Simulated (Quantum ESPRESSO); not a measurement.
# Quadrupole interaction in CaTiF$_{6}$

```yaml
crystal:
  lattice:
    - [2.91224, 1.68139, 4.78118]
    - [-2.91224, 1.68139, 4.78118]
    - [0.00000, -3.36277, 4.78118]
  atoms:
    - { symbol: Ca, position: [0.50000, 0.50000, 0.50000] }
    - { symbol: Ti, position: [0.00000, 0.00000, 0.00000] }
    - { symbol: F, position: [0.77292, 0.77292, 0.22789] }
    - { symbol: F, position: [0.22708, 0.22708, 0.77211] }
    - { symbol: F, position: [0.22789, 0.77292, 0.77292] }
    - { symbol: F, position: [0.77211, 0.22708, 0.22708] }
    - { symbol: F, position: [0.77292, 0.22789, 0.77292] }
    - { symbol: F, position: [0.22708, 0.77211, 0.22708] }
```
Geometry: a computed entry of the Materials Project; it was not checked against measured cells. It is CaTiF6 in R-3m; whether this form has been observed was not checked. Stability against distortions was not tested. Forces on the atoms reach 0.15 eV/Å at this level. The run has no spin polarisation.

Computed: field gradients by PBE PAW (JTH datasets; density from pw.x of a modified build of Quantum ESPRESSO, gradients reconstructed from it by a script), 22.5 Ha, k-mesh 5×5×5 through Γ.

```json
[
 {"site": "Ca (atom 1)", "site symmetry": "-3m", "Vzz (a.u.)": "under 0.02", "η_Q": "–", "∣C_Q∣ (MHz)": "under 0.19 (⁴³Ca)"},
 {"site": "Ti (atom 2)", "site symmetry": "-3m", "Vzz (a.u.)": "under 0.02", "η_Q": "–", "∣C_Q∣ (MHz)": "under 1.4 (⁴⁷Ti)"},
 {"site": "F (atoms 3, 4, 5, 6, 7, 8)", "site symmetry": "m", "Vzz (a.u.)": "0.644", "η_Q": "0.00", "∣C_Q∣ (MHz)": "–"}
]
```

Quadrupole moments taken as inputs (sizes, barn, from the tables of PySCF and pymatgen): ⁴³Ca 0.0408, ⁴⁷Ti 0.302.

Principal values are ordered |Vxx| ≤ |Vyy| ≤ |Vzz|, η = (Vxx − Vyy)/Vzz, and C_Q = eQVzz/h is given by its size. Cores are frozen. Against all-electron runs on small test molecules, this scheme's |Vzz| missed by −6 to +4 % (−29 % in KF) on F.
